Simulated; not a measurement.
# PaS (PtS-type structure)

The computed numbers are results of LDA, scalar-relativistic (collinear spin) in a plane-wave PAW code at 420 eV, Γ-centred 8×8×4 mesh, 0.05 eV Gaussian smearing; PAW files: the program's generated set soft_2.

```yaml
crystal:
  lattice:
    - [3.57430, 0.00000, 0.00000]
    - [0.00000, 3.57430, 0.00000]
    - [0.00000, 0.00000, 7.91849]
  atoms:
    - { symbol: Pa, position: [0.00000, 0.50000, 0.00000] }
    - { symbol: Pa, position: [0.50000, 0.00000, 0.50000] }
    - { symbol: S, position: [0.00000, 0.00000, 0.25000] }
    - { symbol: S, position: [0.00000, 0.00000, 0.75000] }
```

This is a trial structure: such lanthanide and actinide compounds mostly take the rock-salt structure.

Magnetic state: non-magnetic, site spin moments none.

At this volume the pressure is -3.3 GPa, so the search was stopped short, and this level's equilibrium lies at a smaller volume.

The cell has space group P4_2/mmc (read at 0.01 Å). In it the stress is -3.23, -3.23, -3.31, 0.00, 0.00, 0.00 GPa, so the shape isn't fully relaxed, and the largest force component 0.000 eV/Å. Each change below starts from this cell, without further relaxation. Stress is in GPa, positive in compression, in the order xx, yy, zz, yz, xz, xy; energies are counted from the cell above and are free energies with the smearing's entropy, which match forces and stress in a metal.

Problem. One atom was moved along a Cartesian axis, and these forces appeared. Which atom, and about how far?
```
atom  Fx (eV/Å)     Fy      Fz
 Pa1      0.000  0.000  -0.084
 Pa2      0.000  0.000  -2.018
  S3      0.000  0.000   0.749
  S4      0.000  0.000   1.353
```

Solution. Atom 2 (Pa) is moved by 0.20 Å along z; the energy changes by 199.2 meV per cell.

Problem. What stress follows from an engineering strain of -1 % in zz, atoms carried along?

Solution. -2.32, -2.32, -1.44, 0.00, 0.00, 0.00 GPa; the energy changes by -15.0 meV per cell.
The change of the stress over the strain gives a clamped-atom stiffness of about 188 GPa for this component, a secant value that lies under the elastic constant in tension and over it in compression, by several per cent for each per cent of strain.

Spin–orbit coupling, which matters for such heavy elements, is left out. The run wasn't fully tested for a lower electronic state. The starting moments died out; a magnetic state reached from other starts isn't excluded.

Timing: 3 timed runs behind this (inputs of 4 atoms) took 18 to 39 s of wall time each, on 4 threads (processor not recorded). The program was a development build.
